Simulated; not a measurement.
A relaxed structure of Ti. Method: PBEsol (plane waves to 420 eV, PAW, scalar-relativistic).

```cif
data_Ti2
_chemical_formula_sum 'Ti2'
_space_group_name_H-M_alt 'P 1'
_space_group_IT_number 1
_cell_length_a 2.90063
_cell_length_b 2.90063
_cell_length_c 4.59026
_cell_angle_alpha 90.000
_cell_angle_beta 90.000
_cell_angle_gamma 120.000
loop_
_space_group_symop_operation_xyz
  'x, y, z'
loop_
_atom_site_label
_atom_site_type_symbol
_atom_site_fract_x
_atom_site_fract_y
_atom_site_fract_z
_atom_site_occupancy
Ti1 Ti 0.33333 0.66667 0.25000 1
Ti2 Ti 0.66667 0.33333 0.75000 1
```

Question: Find the space group and the Wyckoff positions (tolerance 0.01 Å).

Answer: Space group P6₃/mmc (No. 194); a = 2.901 Å, b = 2.901 Å, c = 4.590 Å, α = 90.00°, β = 90.00°, γ = 120.00°

| atom | site | symmetry | x | y | z |
|---|---|---|---|---|---|
| Ti | 2c | -6m2 | 0.3333 | 0.6667 | 0.2500 |

This is the hcp (Mg type).

Question: Give the shortest distances between elements (the closest pairs, up to four, under 3.6 Å).

Answer: Ti–Ti 2.84 Å.

| Quantity | Value |
|---|---|
| Volume per atom | 16.72 Å³ |
| Band gap | zero (metallic) |
| Density of states at the Fermi level | about 0.94 states/eV/atom (0.05 eV Fermi–Dirac broadening, 18×18×10 k-mesh) |

No spin polarisation in the result.

It was reached from a disturbed copy of a I-43d (No. 220) cell (AFLOW prototype A_cI16_220_c (as in Li)), against which it lies -0.06 eV/atom.
